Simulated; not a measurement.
**ZrSe2 with oxygen replacing Se: gradients before and after relaxing the atoms**

Start: a supercell of ZrSe2 (CdI2 type, P-3m1) built from a computed structure from the Materials Project (it need not be an observed phase), with all atoms left at the host's positions.

```cif
data_Zr8Se15O
_symmetry_space_group_name_H-M 'P3m1'
_symmetry_Int_Tables_number 156
_cell_length_a 7.6223
_cell_length_b 7.6223
_cell_length_c 12.7998
_cell_angle_alpha 90.000
_cell_angle_beta 90.000
_cell_angle_gamma 120.000
loop_
_atom_site_label
_atom_site_type_symbol
_atom_site_symmetry_multiplicity
_atom_site_Wyckoff_symbol
_atom_site_fract_x
_atom_site_fract_y
_atom_site_fract_z
Zr1 Zr 3 d 0.6667 0.8333 0.0000
Zr2 Zr 3 d 0.6667 0.8333 0.5000
Zr3 Zr 1 c 0.6667 0.3333 0.0000
Zr4 Zr 1 c 0.6667 0.3333 0.5000
O O 1 a 0.0000 0.0000 0.3779
Se10 Se 1 a 0.0000 0.0000 0.8779
Se11 Se 3 d 0.0000 0.5000 0.3779
Se12 Se 3 d 0.0000 0.5000 0.8779
Se17 Se 3 d 0.8333 0.1667 0.1221
Se18 Se 3 d 0.8333 0.1667 0.6221
Se23 Se 1 b 0.3333 0.6667 0.1221
Se24 Se 1 b 0.3333 0.6667 0.6221
```

One atom of each set is listed.

Level of theory: DFT, PBE, plane waves and PAW, scalar-relativistic, 420 eV cutoff, Γ-centred 3×3×2 k-points, Fermi–Dirac smearing 0.01 eV.

The largest force at the start is 4.1 eV/Å. Relaxing the ions at fixed cell moves them by 0.868 Å at most (atom 9, O) and 0.191 Å rms.

```tsv
site	moved (Å)	first shell before	first shell after	V_zz before (10²¹ V/m²)	η before
Zr2	0.155	5 Se at 2.70 Å; also 1 O at 2.70 Å	1 O at 2.15 Å, 5 Se at 2.71–2.78 Å	5.65	0.34
Zr3	0.025	6 Se at 2.70 Å	6 Se at 2.70–2.71 Å	-2.11	0.00
Zr4	0.077	6 Se at 2.70 Å	6 Se at 2.70 Å	-2.27	0.00
O	0.868	3 Zr at 2.70 Å	3 Zr at 2.15 Å	1.98	0.00
Se11	0.053	3 Zr at 2.70 Å	3 Zr at 2.70–2.74 Å	-1.85	0.85
Se12	0.036	3 Zr at 2.70 Å	3 Zr at 2.70 Å	-0.32	0.35
Se17	0.015	3 Zr at 2.70 Å	3 Zr at 2.71 Å	-0.23	0.06
Se18	0.057	3 Zr at 2.70 Å	3 Zr at 2.70–2.71 Å	-0.62	0.62
Se23	0.023	3 Zr at 2.70 Å	3 Zr at 2.70 Å	0.13	0.00
Se24	0.120	3 Zr at 2.70 Å	3 Zr at 2.78 Å	-0.37	0.00
```

Task: What are V_zz and η after the relaxation?

Result: 

```tsv
site	V_zz after	η after	change of V_zz
Zr2	-5.31	0.46	–
Zr3	-2.17	0.00	-0.06
Zr4	-2.84	0.00	-0.57
O	-0.92	0.00	-2.90
Se11	-1.41	0.15	–
Se12	0.32	0.26	+0.64
Se17	-0.55	0.28	-0.32
Se18	-4.41	0.13	–
Se23	0.28	0.00	+0.15
Se24	-9.80	0.00	-9.43
```

The largest change of V_zz along a kept axis is on Se24, from -0.37 to -9.80. In per cent, |V_zz| changes by +2 to +25 on Zr (all sites that start above 0.5, bar those whose gradient vanishes or changes sign or whose main axis turns by over 40°). Where |V_zz| stays above 0.1 and the axes keep their order, η moves most on Se17, from 0.06 to 0.28. V_zz changes sign on O (same axis), Se12 (same axis). On Zr2, Se11, Se18 the largest principal value lies along another axis in the second run, so the two V_zz can't be compared directly. The table leaves out 2 of the 12 sites, with |V_zz| up to 2.17; their tensors move by 0.10 at most along any direction. The statements above cover all sites. The host's own positions weren't relaxed first, so part of the change far from the defect can be the host's relaxation.

The defect repeats with the cell of 24 atoms, so it feels its images: sites between two images don't show the values beside a lone defect, and zeros or small values of η there can come from the images' arrangement. Se and Zr carry a gradient in the pure host already, so the values there aren't the defect's effect alone. Without spin–orbit coupling (the program notes it for Zr) the gradients can shift by some per cent, and by up to a factor of two, as the program warns.
Before: With a gap of 0.4 eV on this mesh, small gradients can still move by 0.1 × 10²¹ V/m² or more as the k-mesh gets denser. The neighbours have not yet relaxed around the defect (largest force 4.1 eV/Å), so the values at and beside it are those of a strained start, not of the defect in a real crystal.
After: The relaxation keeps the site symmetry 3m of the start, so the impurity can move only along its axis; a start off the site could end lower. With a gap of 0.5 eV on this mesh, small gradients can still move by 0.1 × 10²¹ V/m² or more as the k-mesh gets denser.

Of two timed runs behind this (inputs of 24 atoms), the shorter took 2.6 min of wall time and the longer 12 min, on one thread of Arm Neoverse V1. Launch command: `dft run input.yaml --threads 1 --pin off --max-ram 3072MiB --backend cpu --events-out ev --progress --plain --runs-dir out`. The machines were shared with other jobs. The program was a development build.
